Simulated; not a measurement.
# Pa2S3 in the La2O3-type structure

The computed numbers are results of PBE, scalar-relativistic (collinear spin) in a plane-wave PAW code at 420 eV, Γ-centred 8×8×4 mesh, 0.05 eV Gaussian smearing; PAW files: the program's generated set soft_2.

```xyz
5
Lattice="3.9300 0.0000 0.0000 -1.9650 3.4035 0.0000 0.0000 0.0000 9.8549" Properties=species:S:1:pos:R:3 pbc="T T T"
Pa    0.0000    2.2690    1.5434
Pa    1.9650    1.1345    8.3116
S     0.0000    0.0000    0.0000
S     0.0000    2.2690    6.8256
S     1.9650    1.1345    3.0293
```

This is a trial structure made by placing the elements on a prototype's sites, so it needn't be the stable form.

Magnetic state: non-magnetic, site spin moments none.

At this volume the pressure is 0.06 GPa.

The cell has space group P-3m1 (read at 0.01 Å). In it the stress is 0.05, 0.05, 0.07, 0.00, 0.00, 0.00 GPa and the largest force component 0.005 eV/Å. Each change below starts from this cell, without further relaxation. Stress is in GPa, positive in compression, in the order xx, yy, zz, yz, xz, xy; energies are counted from the cell above and are free energies with the smearing's entropy, which match forces and stress in a metal.

One atom was moved along a Cartesian axis, and these forces appeared. Which atom, and about how far?
| atom | Fx (eV/Å) | Fy | Fz |
| --- | --- | --- | --- |
| Pa1 | 0.001 | 0.000 | -0.003 |
| Pa2 | 0.361 | -0.028 | 0.042 |
| S3 | 0.032 | -0.002 | 0.001 |
| S4 | -0.398 | 0.029 | -0.045 |
| S5 | 0.004 | 0.000 | 0.005 |

Atom 4 (S) is moved by 0.08 Å along x; the energy changes by 15.9 meV per cell.

What happens when atom 3 (S) is moved by 0.02 Å along x?

The energy changes by 2.4 meV per cell, and the force on it along the shift is -0.243 eV/Å (−F/u = 12.15 eV/Å²). Stress: 0.06, 0.06, 0.08, -0.01, 0.00, 0.00.
| atom | Fx (eV/Å) | Fy | Fz |
| --- | --- | --- | --- |
| Pa1 | 0.114 | -0.002 | -0.002 |
| Pa2 | 0.114 | 0.002 | 0.002 |
| S3 | -0.243 | 0.000 | 0.000 |
| S4 | 0.008 | 0.000 | -0.005 |
| S5 | 0.008 | 0.000 | 0.005 |

A single strain component, atoms carried along, gave the stress -1.82, -1.82, -2.89, 0.00, 0.00, 0.00. Which component, and about how large?

An engineering strain of 3 % in zz; the energy changes by 35.2 meV per cell.

What stress follows from an engineering strain of -1 % in yz, atoms carried along?

-0.34, 0.47, 0.08, 0.65, 0.00, 0.00 GPa; the energy changes by 2.7 meV per cell.
```
atom  Fx (eV/Å)      Fy      Fz
 Pa1      0.000   0.011  -0.004
 Pa2      0.000  -0.011   0.004
  S3      0.000   0.000   0.000
  S4      0.000  -0.083  -0.006
  S5      0.000   0.083   0.006
```
The change of the stress over the strain gives a clamped-atom stiffness of about 65 GPa for this component.
In a harmonic crystal the energy would rise by V(½Cε² − σ₀ε), with σ₀ the stress of the unstrained cell, = 2.7 meV, which matches.

All atoms and the cell are disturbed at random:
```xyz
5
Lattice="3.8352 -0.0076 0.0090 -1.9242 3.4020 -0.0634 0.0225 -0.1706 9.9837" Properties=species:S:1:pos:R:3 pbc="T T T"
Pa    0.0315    2.1813    1.4493
Pa    1.9167    0.9867    8.3395
S    -0.3335    0.0818    0.2549
S     0.1799    1.9437    6.9269
S     2.0724    1.2541    2.8880
```
Give the energy change, the stress and the forces.

2134.4 meV per cell; stress 13.15, 9.99, 9.47, -4.12, -1.43, 3.99 GPa.
| atom | Fx (eV/Å) | Fy | Fz |
| --- | --- | --- | --- |
| Pa1 | -1.577 | 1.741 | 2.157 |
| Pa2 | 0.635 | -0.879 | 2.364 |
| S3 | 3.978 | -1.018 | -4.499 |
| S4 | -1.696 | 1.256 | -1.605 |
| S5 | -1.340 | -1.099 | 1.583 |

All atoms and the cell are disturbed at random:
```
CELL_PARAMETERS angstrom
3.95242 -0.01734 -0.03773
-1.99123 3.34015 -0.03271
-0.09461 -0.14934 9.87417
ATOMIC_POSITIONS crystal
Pa 0.32829 0.71627 0.16960
Pa 0.59939 0.30059 0.80148
S 0.00440 0.99884 0.01491
S 0.40376 0.72992 0.68657
S 0.66417 0.25438 0.32744
```
Give the energy change, the stress and the forces.

3313.0 meV per cell; stress 1.15, 21.35, 6.50, 12.26, 2.31, -5.54 GPa. Spin moments: Pa 0.22 μB.
| atom | Fx (eV/Å) | Fy | Fz |
| --- | --- | --- | --- |
| Pa1 | 0.973 | -3.640 | -1.664 |
| Pa2 | 1.240 | 4.808 | 6.631 |
| S3 | -1.231 | 0.442 | -1.835 |
| S4 | -0.939 | -4.887 | -4.999 |
| S5 | -0.042 | 3.277 | 1.868 |

No spin–orbit coupling, a notable omission for heavy elements. The run wasn't fully tested for a lower electronic state. The structure is built of weakly bound layers, and this functional has no dispersion term, so their spacing and all that hangs on it (volume, the soft elastic constants, low modes, dielectric constants) are poorly given.

Cost: 7 timed runs behind this (inputs of 5 atoms) took 11 to 58 s of wall time each (median 42 s), on 4 threads (processor not recorded). The program was a development build.
